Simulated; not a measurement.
Input:

TaP:
```cif
data_PTa
_chemical_formula_sum 'Ta1 P1'
_space_group_name_H-M_alt 'P 1'
_space_group_IT_number 1
_cell_length_a 3.28256
_cell_length_b 3.28256
_cell_length_c 3.31700
_cell_angle_alpha 90.000
_cell_angle_beta 90.000
_cell_angle_gamma 120.000
loop_
_space_group_symop_operation_xyz
  'x, y, z'
loop_
_atom_site_label
_atom_site_type_symbol
_atom_site_fract_x
_atom_site_fract_y
_atom_site_fract_z
_atom_site_occupancy
Ta1 Ta 0.66667 0.33333 0.00000 1
P1 P 0.00000 0.00000 0.50000 1
```

This is the PBEsol-relaxed structure.

### Question
All from PBEsol in a plane-wave PAW code, unless another level is named. Estimate the electronic character.

### Answer
metallic (no gap).

### Question
Next, the density of states at the Fermi level?

### Answer
0.14 states/eV per atom (mean over ±0.08 eV).

### Question
And the formation energy from the elements (no fitted shifts)?

### Answer
-1.03 eV/atom.

### Question
Predict the gap with spin–orbit coupling.

### Answer
none (metallic).

Space group P-6m2. The workflow started from a Materials Project entry (that database holds measured and hypothetical structures alike); the Crystallography Open Database copy checked does not list it. COD files the formula under space group No. 141, so this cell is another polymorph or a model. Whether it is the stable phase at ambient conditions was not checked. Symmetry was held in the PBEsol relaxation; of distortions, only those at the zone centre were tested. The run is not spin-polarised. The references are the lowest solids computed at this level, not always the standard phases. Scalar-relativistic: spin–orbit coupling is off unless named, which matters more the heavier the elements.

Potentials: the earlier of the program's two PAW sets. The files were generated under PBE; for other functionals the program regenerates the frozen cores, and for LDA and PBEsol the local potential too.
